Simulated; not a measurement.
An input:

Input:
```yaml
crystal:
  lattice:
    - [3.4779101675, 0.0, 0.0]
    - [-1.7389550837, 3.0119585571, 0.0]
    - [0.0, 0.0, 6.0799039891]
  atoms:
    - { symbol: Ti, position: [0.3333333333, 0.6666666667, 0.0341715606] }
    - { symbol: Te, position: [0.0, 0.0, 0.7254919759] }
    - { symbol: S, position: [0.6666666667, 0.3333333333, 0.2403364635] }
kpoints:
  mp_grid: { grid: [14, 14, 7] }
basis: { xc_grid: 2 }
hamiltonian:
  xc: lda
  pseudopotentials: { kind: paw }
scf:
  occupations: { method: gaussian, width: 0.05 }
relax:
  f_tol: 0.002
  max_steps: 60
  cell: { stress_tol: 0.008 }
output: { eigenvalues: true }
```

Task: How many symmetry operations and irreducible k-points will the run report?

Result: 6 operations, 144 of 1372 k-points.

Task: With a cutoff of 420 eV, how many plane waves at Γ?

Result: 1275.

It took about 70 core-seconds (a rough figure) on shared server cores.

Space group P3m1. The workflow started from a Materials Project entry (that database holds measured and hypothetical structures alike); the Crystallography Open Database copy checked does not list it. Its standing as an ambient phase is unchecked. The cell was relaxed with LDA under the symmetry of its start; whether a distortion lowers the energy is not shown. No spin polarisation was allowed. A crystal of weakly bound layers computed without a dispersion correction: the cell and the soft elastic constants depend strongly on that. Spin–orbit coupling is left out wherever it is not named.

Potentials: the later of the program's two PAW sets.

The program is a plane-wave DFT code.
